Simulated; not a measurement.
# From formation energies to a reaction energy: In3P

Method: DFT PBE, scalar-relativistic, plane waves, PAW. Settings: cutoff 420 eV, Γ-centred meshes spaced at most about 0.3 Å⁻¹, and about 0.25 Å⁻¹ or finer for metals (2π included), Gaussian smearing. No spin polarisation.

Formation energies are uncorrected and refer to the elements' standard structures at the same level. The references include black phosphorus.

All energies are static (0 K, no zero-point motion). The reference form of P is held partly by dispersion forces, which this level lacks.

A trial structure of In3P (reached from: TaAl3 type (I4/mmm); relaxed: space group I4/mmm (No. 139), a = 4.702 Å, c = 8.889 Å) has a formation energy of 0.205 eV/atom. At its composition the lowest mixture among the elements and 2 reference phases computed alike (others may be missing) consists of these:

```
      phase             source  ΔE_f (eV/atom)
 In (solid)            element          -0.002
InP (F-43m)  Materials Project          -0.245
```

The lowest database cell of In (-0.002) lies slightly below the reference, hence the non-zero entry.

Problem. Write the balanced decomposition and find its energy per atom, per formula unit and per mole of formula units.

Solution. Balancing In and P gives In3P → 2 In + InP. The left side holds 4 atoms, and the products take 2/4 (In) and 2/4 (InP) of them. The mixture therefore lies at 2/4 × (-0.002) + 2/4 × (-0.245) = -0.124 eV/atom. The reaction energy is -0.124 − (0.205) = -0.329 eV/atom. Times 4 atoms that is -1.316 eV per In3P, and times 96.485 it is -127 kJ per mole of In3P. Decomposition is downhill, so the trial structure is unstable against this mixture.
